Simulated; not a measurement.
LiTbCu$_{2}$P$_{2}$:
```
CELL_PARAMETERS angstrom
      3.96806     0.00000     0.00000
     -1.98403     3.43644     0.00000
      0.00000     0.00000     6.60288
ATOMIC_POSITIONS crystal
  Li 0.00000 0.00000 0.50000
  Tb 0.00000 0.00000 0.00000
  Cu 0.33333 0.66667 0.66507
  Cu 0.66667 0.33333 0.33493
  P  0.33333 0.66667 0.26373
  P  0.66667 0.33333 0.73627
```
The run started spin-polarised and ended ferromagnetic.

Relaxed with r²SCAN.

### Question
Map the electron localisation function on the plane through (0.000, 0.000, 0.500) spanned by u = [0, 0, 1] and v = [1, -1, 0] in lattice vectors, from DFT-r²SCAN with PAW potentials.

### Answer
x is the fraction of u, y of v (the angle between them is 90°; rows are the nearest grid lines); atoms in the plane: Li at (0.00, 0.00), Tb at (0.50, 0.00), Cu at (0.17, 0.33), Cu at (0.83, 0.67), P at (0.76, 0.33), P at (0.24, 0.67).
```
y \ x   0.000  0.0909  0.182  0.273  0.364  0.455  0.545  0.636  0.727  0.818  0.909   1.00
------  -----  ------  -----  -----  -----  -----  -----  -----  -----  -----  -----  -----
1.00    0.997   0.165  0.066  0.043  0.696  0.330  0.330  0.696  0.043  0.066  0.165  0.997
0.912   0.116   0.025  0.267  0.132  0.314  0.806  0.804  0.290  0.085  0.193  0.025  0.116
0.853   0.079   0.331  0.597  0.564  0.147  0.391  0.462  0.071  0.221  0.257  0.224  0.079
0.765   0.186   0.674  0.732  0.715  0.787  0.296  0.065  0.191  0.180  0.218  0.196  0.186
0.706   0.146   0.751  0.154  0.038  0.849  0.645  0.136  0.229  0.210  0.728  0.295  0.146
0.618   0.148   0.746  0.298  0.129  0.848  0.632  0.137  0.228  0.199  0.610  0.265  0.148
0.529   0.189   0.511  0.763  0.807  0.722  0.294  0.135  0.415  0.338  0.182  0.155  0.189
0.471   0.189   0.155  0.182  0.338  0.415  0.135  0.294  0.722  0.807  0.763  0.511  0.189
0.382   0.148   0.265  0.610  0.199  0.228  0.137  0.632  0.848  0.129  0.298  0.746  0.148
0.294   0.146   0.295  0.728  0.210  0.229  0.136  0.645  0.849  0.038  0.154  0.751  0.146
0.235   0.186   0.196  0.218  0.180  0.191  0.065  0.296  0.787  0.715  0.732  0.674  0.186
0.147   0.079   0.224  0.257  0.221  0.071  0.462  0.391  0.147  0.564  0.597  0.331  0.079
0.0882  0.116   0.025  0.193  0.085  0.290  0.804  0.806  0.314  0.132  0.267  0.025  0.116
0.000   0.997   0.165  0.066  0.043  0.696  0.330  0.330  0.696  0.043  0.066  0.165  0.997
```

The density is the valence pseudo-density with augmentation charge, so density and ELF within about 1 Å of a nucleus are not all-electron values.

Space group P-3m1. The first step of the workflow began from a Materials Project structure, measured or hypothetical; the Crystallography Open Database copy checked does not list it. Its standing as an ambient phase is unchecked. The r²SCAN relaxation kept the symmetry of its start; whether a distortion lowers the energy is not shown. Magnetic state: ferromagnetic, the only order run, not a proven ground state. The 4f shell is in the valence, and the state reached may lie above the lowest one. Other orbital occupations within this spin state were not tried. No Hubbard U is applied. Scalar-relativistic: spin–orbit coupling is off unless named, which matters more the heavier the elements.

Potentials: the later of the program's two PAW sets.
